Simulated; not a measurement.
BeBr$_{2}$ in space group Ibam (No. 72; Be on 4a, Br on 8j) under volume change, plane-wave PAW r²SCAN+D4, shape and atoms relaxed at each volume.

| V (Å³/atom) | E − E(relaxed) (meV/atom) | P (GPa) | gap on the k-mesh (eV) |
|---|---|---|---|
| 24.586 | 7.9 | 1.20 | 5.74 |
| 25.397 | [?] | [?] | [?] |
| 26.207 | [?] | [?] | [?] |
| 27.018 | 0.0 | 0.00 | 6.01 |
| 27.828 | 0.6 | -0.23 | 5.99 |
| 28.639 | 2.1 | -0.37 | 5.96 |
| 29.449 | 4.2 | -0.48 | 5.94 |

Problem. Some entries are withheld; supply them.

Solution. 
- 26.207, E − E(relaxed) (meV/atom): 0.7
- 26.207, P (GPa): 0.31
- 26.207, gap on the k-mesh (eV): 5.93
- 25.397, E − E(relaxed) (meV/atom): 3.2
- 25.397, P (GPa): 0.68
- 25.397, gap on the k-mesh (eV): 5.83

Problem. What does a third-order Birch–Murnaghan fit give for V₀, B₀ and B′?

Solution. V₀ = 27.02 Å³/atom, B₀ = 8.4 GPa, B′ = 9.1.

The workflow started from a Materials Project entry (that database holds measured and hypothetical structures alike); the Crystallography Open Database files this formula in space group No. 72, but the cells were not matched. Its standing as an ambient phase is unchecked. The cell was relaxed with r²SCAN+D4 under the symmetry of its start; whether a distortion lowers the energy is not shown. Spin–orbit coupling is left out wherever it is not named.

Potentials: the later of the program's two PAW sets.
